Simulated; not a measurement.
**WC, first-principles data**

WC:
```xyz
2
Lattice="0.0000 2.3304 2.3304 2.3304 0.0000 2.3304 2.3304 2.3304 0.0000" Properties=species:S:1:pos:R:3 pbc="T T T"
W      0.0000     0.0000     0.0000
C      1.1652     1.1652     1.1652
```

Space group F-43m (No. 216), zinc blende; conventional cell a = b = c = 4.6608 Å, α = β = γ = 90.00°.

Method: PBEsol (plane waves, PAW). The cell and atoms are relaxed at this level. Other levels are named where they apply.

Cell and energy:

```yaml
volume_per_atom: 12.66 Å³
density: 12.85 g/cm³
Formation energy from the elements (no fitted shifts): 0.53 eV/atom
```

Electronic structure:

```yaml
electronic_character: metallic (no gap)
Density of states at the Fermi level: 0.52 states/eV per atom (mean over ±0.08 eV)
Gap with spin–orbit coupling: none (metallic)
```

Mechanics:

```yaml
Bulk modulus (Birch–Murnaghan fit): 279 GPa
Pressure derivative B′: 4.1
Elastic constants (relaxed ions, GPa): C11 = 342, C12 = 248, C44 = 17.7
mechanical_stability: stable (all eigenvalues of C positive)
hill_bulk_and_shear_moduli: 279 and 26.5 GPa
Young's modulus: 77.1 GPa
Poisson's ratio: 0.45
debye_temperature_from_the_elastic_constants: 209 K
```

Phonons:

```yaml
highest_zone_centre_frequency: 618 cm⁻¹
zone_centre_stability: no imaginary mode at Γ
```

The start of the workflow was typed in or built on a structure type; neither database checked (COD, Materials Project) lists it. It is not the phase usual at ambient conditions (space group No. 187). Symmetry was held in the PBEsol relaxation. No spin polarisation was allowed. Its formation energy is positive at this level, so the cell may be metastable or incomplete. As this level gives no gap, shear constants depend on the k-mesh and smearing (Fermi–Dirac, 0.1 eV here). As this level gives no gap, phonon frequencies hold no LO–TO term and depend on the k-mesh and smearing (Fermi–Dirac, 0.1 eV here). The references are the lowest solids computed at this level, not always the standard phases. Spin–orbit coupling is left out wherever it is not named.

Potentials: the earlier of the program's two PAW sets. The files were generated under PBE; for other functionals the program regenerates the frozen cores, and for LDA and PBEsol the local potential too.
